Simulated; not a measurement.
YNi₂P₂:
```cif
data_Ni2P2Y
_chemical_formula_sum 'Y1 Ni2 P2'
_space_group_name_H-M_alt 'P 1'
_space_group_IT_number 1
_cell_length_a 5.44724
_cell_length_b 5.44724
_cell_length_c 5.44724
_cell_angle_alpha 138.284
_cell_angle_beta 138.284
_cell_angle_gamma 60.468
loop_
_space_group_symop_operation_xyz
  'x, y, z'
loop_
_atom_site_label
_atom_site_type_symbol
_atom_site_fract_x
_atom_site_fract_y
_atom_site_fract_z
_atom_site_occupancy
Y1 Y 0.00000 0.00000 0.00000 1
Ni1 Ni 0.25000 0.75000 0.50000 1
Ni2 Ni 0.75000 0.25000 0.50000 1
P1 P 0.37643 0.37643 0.00000 1
P2 P 0.62357 0.62357 0.00000 1
```

Relaxed with PBE.

Tabulate the valence density and the electron localisation function along the shortest Ni–P contact (2.28 Å), the unnamed program at the PBE level (PAW).



```csv
distance from Ni (Å),density (e/Å³),ELF
0.23,37.69,0.61
0.34,21.57,0.50
0.46,10.63,0.39
0.57,4.86,0.31
0.68,2.23,0.24
0.80,1.10,0.20
0.91,0.67,0.20
1.02,0.55,0.27
1.14,0.54,0.44
1.25,0.58,0.64
1.37,0.65,0.76
1.48,0.73,0.79
1.59,0.75,0.74
1.71,0.68,0.56
1.82,0.52,0.23
1.93,0.31,0.03
2.05,0.14,0.00
```

The density is the valence pseudo-density with augmentation charge, so density and ELF within about 1 Å of a nucleus are not all-electron values.

Space group I4/mmm. The first step of the workflow began from a Materials Project structure, measured or hypothetical; the Crystallography Open Database files this formula in space group No. 139, but the cells were not matched. Its standing as an ambient phase is unchecked. The PBE relaxation kept the symmetry of its start; of distortions, only those at the zone centre were tested. The run is not spin-polarised.

Potentials: the later of the program's two PAW sets.
